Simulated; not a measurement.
Li2Se:
```cif
data_Li2Se
_chemical_formula_sum 'Li2 Se1'
_space_group_name_H-M_alt 'P 1'
_space_group_IT_number 1
_cell_length_a 4.24704
_cell_length_b 4.24704
_cell_length_c 4.24704
_cell_angle_alpha 60.000
_cell_angle_beta 60.000
_cell_angle_gamma 60.000
loop_
_space_group_symop_operation_xyz
  'x, y, z'
loop_
_atom_site_label
_atom_site_type_symbol
_atom_site_fract_x
_atom_site_fract_y
_atom_site_fract_z
_atom_site_occupancy
Li1 Li 0.25000 0.25000 0.25000 1
Li2 Li 0.75000 0.75000 0.75000 1
Se1 Se 0.00000 0.00000 0.00000 1
```

This is the PBE-relaxed structure.

Q: All from PBE (plane waves, PAW), unless another level is named. Predict the Bader charges.

A: Li +0.86, Se -1.72 e.

Space group Fm-3m (anti-fluorite). Symmetry was held in the PBE relaxation.

Potentials: the later of the program's two PAW sets.
